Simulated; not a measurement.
Input:

hypothetical Te (diamond)

```cif
data_Te2
_chemical_formula_sum 'Te2'
_space_group_name_H-M_alt 'P 1'
_space_group_IT_number 1
_cell_length_a 5.08077
_cell_length_b 5.08077
_cell_length_c 5.08077
_cell_angle_alpha 60.000
_cell_angle_beta 60.000
_cell_angle_gamma 60.000
loop_
_space_group_symop_operation_xyz
  'x, y, z'
loop_
_atom_site_label
_atom_site_type_symbol
_atom_site_fract_x
_atom_site_fract_y
_atom_site_fract_z
_atom_site_occupancy
Te1 Te 0.25000 0.25000 0.25000 1
Te2 Te 0.00000 0.00000 0.00000 1
```

E(V) scan at fixed shape, V₀ the volume above. Symmetry pins the atoms to their sites.

Calculation: PBE (plane waves to 420 eV, PAW, scalar-relativistic). k mesh 11×11×11 (Γ-centred), Fermi-Dirac smearing 0.05 eV. E stands for the smeared free energy. Compression counts positive. Spin-orbit coupling is left out, though Te is heavy. Te was placed on the diamond prototype; in this space group it isn't among the measured cells at hand, so it is a hypothetical phase, unless it forms under other conditions. Te was relaxed with its symmetry unable to fall. ΔE is measured from the relaxed starting cell.

The scan covers V/V₀ from 0.900 to 1.100 in 9 points.

### Question
What is the fitted pressure derivative B₀′?

### Answer
4.3.

### Question
What bulk modulus B₀ follows from a third-order Birch-Murnaghan fit?

### Answer
26.5 GPa.

(A scan under strain: stresses follow from slopes of the energy per volume, elastic moduli from its curvatures.)
